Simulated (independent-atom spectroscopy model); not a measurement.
**X-ray reflectivity of Si / InP**

Calculated: specular X-ray reflectivity by Parratt recursion with Névot-Croce roughness and Henke factors; no beam divergence or background; θ is the grazing angle of incidence, not 2θ. Photon energy 8047.8 eV; layers from the top.

```csv
layer,density (g/cm³),thickness (nm),roughness of its top (nm)
Si,2.3,3.43,0.81
InP,4.81,substrate,0.89
```

| θ (°) | log₁₀ R |
| --- | --- |
| 0.1 | -0.02 |
| 0.15 | -0.03 |
| 0.2 | -0.05 |
| 0.25 | -0.09 |
| 0.3 | -0.37 |
| 0.35 | -1.16 |
| 0.4 | -1.69 |
| 0.45 | -2.15 |
| 0.5 | -2.59 |
| 0.55 | -3.05 |
| 0.6 | -3.58 |
| 0.65 | -4.28 |
| 0.7 | -5.28 |
| 0.75 | -4.84 |
| 0.8 | -4.44 |
| 0.85 | -4.26 |
| 0.9 | -4.19 |
| 0.95 | -4.17 |
| 1 | -4.19 |
| 1.05 | -4.24 |
| 1.1 | -4.32 |
| 1.15 | -4.41 |
| 1.2 | -4.51 |
| 1.25 | -4.63 |
| 1.3 | -4.77 |
| 1.35 | -4.91 |
| 1.4 | -5.08 |
| 1.45 | -5.25 |
| 1.5 | -5.44 |
| 1.55 | -5.64 |
| 1.6 | -5.86 |
| 1.65 | -6.10 |
| 1.7 | -6.36 |
| 1.75 | -6.64 |
| 1.8 | -6.94 |
| 1.85 | -7.25 |
| 1.9 | -7.55 |
| 1.95 | -7.78 |
| 2 | -7.90 |
| 2.05 | -7.95 |
| 2.1 | -7.97 |
| 2.15 | -8.01 |
| 2.2 | -8.06 |
| 2.25 | -8.13 |
| 2.3 | -8.22 |
| 2.35 | -8.33 |
| 2.4 | -8.46 |
| 2.45 | -8.60 |
| 2.5 | -8.76 |
| 2.55 | -8.93 |

The reflectivity stays below one half from 0.3° on. Away from its ends the grid shows 1 minimum deeper than 0.02 in log₁₀ R, and log₁₀ R is -8.9 at 2.55°.
